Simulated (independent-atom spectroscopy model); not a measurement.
X-ray reflectivity of Sc / Ga₂O₃ / Al₂O₃

Calculated: specular X-ray reflectivity by Parratt recursion with Névot-Croce roughness and Henke factors; no beam divergence or background; θ is the grazing angle of incidence, not 2θ. Photon energy 8047.8 eV; layers from the top.

| layer | density (g/cm³) | thickness (nm) | roughness of its top (nm) |
| --- | --- | --- | --- |
| Sc | 2.79 | 27.7 | 0.66 |
| Ga₂O₃ | 5.24 | 12 | 0.64 |
| Al₂O₃ | 3.95 | substrate | 0.12 |

```csv
θ (°),log₁₀ R
0.07,-0.02
0.09,-0.03
0.11,-0.03
0.13,-0.04
0.15,-0.05
0.17,-0.07
0.19,-0.09
0.21,-0.12
0.23,-0.19
0.25,-0.48
0.27,-1.18
0.29,-0.38
0.31,-0.62
0.33,-1.37
0.35,-1.56
0.37,-1.17
0.39,-1.21
0.41,-1.53
0.43,-2.22
0.45,-3.28
0.47,-2.69
0.49,-2.44
0.51,-2.30
0.53,-2.19
0.55,-2.20
0.57,-2.42
0.59,-3.02
0.61,-4.49
0.63,-2.89
0.65,-2.53
0.67,-2.48
0.69,-2.65
0.71,-3.08
0.73,-3.98
0.75,-4.05
0.77,-3.49
0.79,-3.34
0.81,-3.31
0.83,-3.28
0.85,-3.28
```

The reflectivity stays below one half from 0.25° on. Away from its ends the grid shows 5 minima deeper than 0.02 in log₁₀ R, and log₁₀ R is -3.3 at 0.85°.
